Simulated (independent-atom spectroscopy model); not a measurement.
Model calculation of the specular X-ray reflectivity by Parratt recursion with Névot-Croce roughness and Henke factors; no beam divergence or background; θ is the grazing angle of incidence, not 2θ. Photon energy 6930.3 eV (λ = 1.7890 Å).

Question: A film of TiSi₂ lies on GaN (density 6.15 g/cm³, roughness 0.34 nm). What thickness, density and surface roughness give this curve?

(θ (°), log₁₀ R): (0.100, -0.02), (0.150, -0.03), (0.200, -0.04), (0.250, -0.06), (0.300, -0.10), (0.350, -0.18), (0.400, -1.16), (0.450, -1.84), (0.500, -1.62), (0.550, -1.66), (0.600, -1.80), (0.650, -2.02), (0.700, -2.32), (0.750, -2.75), (0.800, -3.40), (0.850, -4.19), (0.900, -3.61), (0.950, -3.26), (1.000, -3.13), (1.050, -3.11), (1.100, -3.18), (1.150, -3.33), (1.200, -3.57), (1.250, -3.93), (1.300, -4.54), (1.350, -6.18), (1.400, -4.87), (1.450, -4.37), (1.500, -4.16), (1.550, -4.09), (1.600, -4.12), (1.650, -4.22), (1.700, -4.41), (1.750, -4.70), (1.800, -5.15), (1.850, -5.92), (1.900, -5.89), (1.950, -5.33), (2.000, -5.06), (2.050, -4.94), (2.100, -4.92), (2.150, -4.98), (2.200, -5.11), (2.250, -5.32), (2.300, -5.60), (2.350, -5.94), (2.400, -6.12), (2.450, -5.99), (2.500, -5.81), (2.550, -5.70), (2.600, -5.66), (2.650, -5.68), (2.700, -5.77), (2.750, -5.90), (2.800, -6.06), (2.850, -6.24), (2.900, -6.38), (2.950, -6.41), (3.000, -6.38), (3.050, -6.33)

Answer: The curve was made with thickness 9.67 nm, density 3.58 g/cm³ and roughness 0.67 nm. In a fit the fringe spacing fixes the thickness, the fringe contrast the density (the film is lighter than the substrate, whose critical angle can dominate), and the decay at high angle the roughness. Three successive clear minima on this grid, from 1.85° to 2.95°, give λ/(2Δsin θ) ≈ 9.3 nm without a refraction correction.
